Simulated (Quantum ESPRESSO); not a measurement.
Field gradients of CsPbBr3 from PBE PAW (JTH datasets; density from pw.x of a modified build of Quantum ESPRESSO, gradients reconstructed from it by a script). The input of pw.x:

```
&CONTROL
  calculation = 'scf'
  prefix = 'x'
  pseudo_dir = './pseudo'
  outdir = './out'
  tprnfor = .true.
/
&SYSTEM
  ibrav = 0
  nat = 5
  ntyp = 3
  ecutwfc = 40
  ecutrho = 160
  occupations = 'fixed'
  nbnd = 26
/
&ELECTRONS
  conv_thr = 1e-11
/
ATOMIC_SPECIES
Cs 132.905 Cs.GGA_PBE-JTH.UPF
Pb 207.200 Pb.GGA_PBE-JTH.UPF
Br 79.904 Br.GGA_PBE-JTH.UPF
CELL_PARAMETERS angstrom
    5.889143700000     0.000000000000     0.000000000000
    0.000000000000     5.889143700000     0.000000000000
    0.000000000000     0.000000000000     6.067602600000
ATOMIC_POSITIONS crystal
Cs     0.000000000000     0.000000000000     0.000000000000
Pb     0.500000000000     0.500000000000     0.500000000000
Br     0.500000000000     0.500000000000     0.000000000000
Br     0.000000000000     0.500000000000     0.500000000000
Br     0.500000000000     0.000000000000     0.500000000000
K_POINTS automatic
4 4 4 0 0 0
```
The cell was made here from a computed Materials Project entry: strained by +2 % along the cube axis and by -1 % across it, atoms relaxed (PBE without dispersion, pw.x of Quantum ESPRESSO, symmetry kept). The parent is CsPbBr3 in Pm-3m. Stability against distortions was not tested.

Vzz is the sum of three terms, each taken along its main axis: the smooth valence density, the ions (nucleus and frozen core) with the augmentation charges of all other spheres, and the all-electron minus smooth density in the atom's own sphere. The split hangs on the datasets.  Cores are frozen. Against all-electron runs on small test molecules, this scheme's |Vzz| missed by −5 % on Br. Cs, Pb had no test against all-electron runs. Spin–orbit coupling is left out, a limit on Cs, Pb.

| site | smooth valence density | ions and other spheres | own sphere | Vzz (a.u.) |
|---|---|---|---|---|
| Cs (atom 1) | -0.001 | 0.001 | ___ | ___ |
| Pb (atom 2) | 0.018 | -0.017 | ___ | ___ |
| Br1 (atom 3) | -0.063 | 0.116 | ___ | ___ |
| Br2 (atoms 4, 5) | -0.077 | 0.131 | ___ | ___ |

Question: Fill in the missing entries.

Answer: 
- Cs (atom 1), own sphere: 0.020
- Cs (atom 1), Vzz (a.u.): 0.020
- Pb (atom 2), own sphere: 0.658
- Pb (atom 2), Vzz (a.u.): 0.660
- Br1 (atom 3), own sphere: 1.954
- Br1 (atom 3), Vzz (a.u.): 2.007
- Br2 (atoms 4, 5), own sphere: 1.933
- Br2 (atoms 4, 5), Vzz (a.u.): 1.986
